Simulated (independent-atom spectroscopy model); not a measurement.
Calculated core-loss signals from Born partial cross sections, each subshell integrated from its own tabulated edge; fine structure, white lines and giant resonances are missing. Listed are K, p, d and f edges from 35 to 3200 eV; where a pair is split by more than 0.35 of the window only the lower edge is given, and overlap of windows is ignored. Conditions: 300 keV beam, collection semi-angle 50 mrad, window 50 eV.

**Question.** Every element of the compound shows at least one peak. Which elements are present, and in what ratio?

```
edge (eV)  relative intensity
      121               100.0
      454                31.3
     1217                 5.0
```

In this model the signal per atom, relative to the largest, is 1.00 for the peak at 121, 0.627 for the peak at 454.

**Answer.** TiGe₂. Assignments: 121 Ge M2,3, 454 Ti L2,3, 1217 Ge L3. Intensity over signal per atom gives Ge 100.0/1.00 ≈ 100, Ti 31.3/0.627 ≈ 50, in the ratio 2 : 1.
